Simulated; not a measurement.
## ScCuO2, relaxation

The input file (plane waves):

```yaml
crystal:
  lattice:
    - [3.1947654, 0.0, 0.0]
    - [-1.5973827, 2.76674691, 0.0]
    - [0.0, 0.0, 11.28820402]
  atoms:
    - { symbol: Cu, position: [0.3333, 0.6667, 0.25] }
    - { symbol: Cu, position: [0.6666, 0.3333, 0.75] }
    - { symbol: Sc, position: [0.0, 0.0, 0.0] }
    - { symbol: Sc, position: [0.0, 0.0, 0.5] }
    - { symbol: O, position: [0.3333, 0.6667, 0.08976] }
    - { symbol: O, position: [0.6666, 0.3333, 0.58976] }
    - { symbol: O, position: [0.3333, 0.6667, 0.41024] }
    - { symbol: O, position: [0.6667, 0.3334, 0.91024] }
  symmetry: { tolerance: 0.0003 }
kpoints:
  mp_grid: { grid: [9, 9, 3], shift: [0, 0, 0] }
magnetization:
  spin_polarized: false
scf:
  occupations: { method: gaussian, width: 0.2935 }
  lower_state_search: "off"
hamiltonian:
  pseudopotentials: { kind: paw }
  xc: r2scan
  hubbard:
    projectors: all-electron-ortho-atomic
    sites: [{ species: Cu, l: d, u_eff: 2.11 }]
basis:
  ecutwfc: 500
  fft_grid_basis: typed
relax:
  max_steps: 40
  cell: { p_target: 5.0 }
  f_tol: 0.03
output:
  forces: true
  stress: true
  eigenvalues: true
  bader: true
  populations: true
  elf: true
  write_potential: true
  volumetric_format: npy
  dos:
    e_range: [-12, 8]
    de: 0.05
    projected: { site_lists: { Cu: [Cu], O: [O], Sc: [Sc] } }
  write_density: true
checkpoint:
  read: saved_state
```

Launch command:

```bash
dft run input.yaml --threads 2 --pin off --max-ram 2560MiB --backend cpu --events-out ev --progress --plain --runs-dir out
```

Origin of the cell: a database entry, scaled a little.

The saved state is a converged single point of the same cell.

Steps («new basis» is an SCF on plane waves selected anew at the same cell):

```
step  ΔH (meV/atom)  max force component (eV/Å)  P (GPa)  volume (Å³)  SCF iterations   step was
   1            0.0                       0.207     3.56        99.78               7   accepted
   2           -1.8                       0.168     5.20        98.44               7   accepted
   3           -2.0                       0.034     5.17        98.50               5   accepted
   4           -2.0                       0.000     5.01        98.58               5   accepted
   5           -1.9                       0.000     5.01        98.58               7  new basis
```

Step 1, with forces in eV/Å:

```xyz
8
Lattice="3.195 0.000 0.000 -1.597 2.767 0.000 0.000 0.000 11.288" Properties=species:S:1:pos:R:3:forces:R:3 pbc="T T T" step=1
Cu    0.000    1.844    2.822    0.000    0.000    0.000
Cu    1.597    0.922    8.466    0.000    0.000    0.000
Sc    0.000    0.000    0.000    0.000    0.000    0.000
Sc    0.000    0.000    5.644    0.000    0.000    0.000
O     0.000    1.844    1.013    0.000    0.000   -0.207
O     1.597    0.922    6.657    0.000    0.000   -0.207
O     0.000    1.844    4.631    0.000    0.000    0.207
O     1.597    0.922   10.275    0.000    0.000    0.207
```

Step 2, with forces in eV/Å:

```xyz
8
Lattice="3.165 0.000 0.000 -1.583 2.741 0.000 0.000 0.000 11.345" Properties=species:S:1:pos:R:3:forces:R:3 pbc="T T T" step=2
Cu    0.000    1.827    2.836    0.000    0.000    0.000
Cu    1.583    0.914    8.509    0.000    0.000    0.000
Sc    0.000    0.000    0.000    0.000    0.000    0.000
Sc    0.000    0.000    5.673    0.000    0.000    0.000
O     0.000    1.827    1.025    0.000    0.000   -0.168
O     1.583    0.914    6.697    0.000    0.000   -0.168
O     0.000    1.827    4.648    0.000    0.000    0.168
O     1.583    0.914   10.320    0.000    0.000    0.168
```

Step 3, with forces in eV/Å:

```xyz
8
Lattice="3.167 0.000 0.000 -1.583 2.743 0.000 0.000 0.000 11.342" Properties=species:S:1:pos:R:3:forces:R:3 pbc="T T T" step=3
Cu    0.000    1.828    2.835    0.000    0.000    0.000
Cu    1.583    0.914    8.506    0.000    0.000    0.000
Sc    0.000    0.000    0.000    0.000    0.000    0.000
Sc    0.000    0.000    5.671    0.000    0.000    0.000
O     0.000    1.828    1.020    0.000    0.000   -0.034
O     1.583    0.914    6.691    0.000    0.000   -0.034
O     0.000    1.828    4.651    0.000    0.000    0.034
O     1.583    0.914   10.322    0.000    0.000    0.034
```

Step 5, with forces in eV/Å:

```xyz
8
Lattice="3.167 0.000 0.000 -1.583 2.743 0.000 0.000 0.000 11.350" Properties=species:S:1:pos:R:3:forces:R:3 pbc="T T T" step=5
Cu    0.000    1.828    2.838    0.000    0.000    0.000
Cu    1.583    0.914    8.513    0.000    0.000    0.000
Sc    0.000    0.000    0.000    0.000    0.000    0.000
Sc    0.000    0.000    5.675    0.000    0.000    0.000
O     0.000    1.828    1.020    0.000    0.000    0.000
O     1.583    0.914    6.695    0.000    0.000    0.000
O     0.000    1.828    4.655    0.000    0.000    0.000
O     1.583    0.914   10.330    0.000    0.000    0.000
```

```
Enthalpy lowered by     : 1.9 meV/atom
Volume change           : -1.20 %
Final pressure          : 5.01 GPa
Relaxation steps listed : 5
Gap on the mesh         : 2.96 eV
```


Time: 230 s of wall time on 2 CPU thread(s) of a shared host, from a saved density.
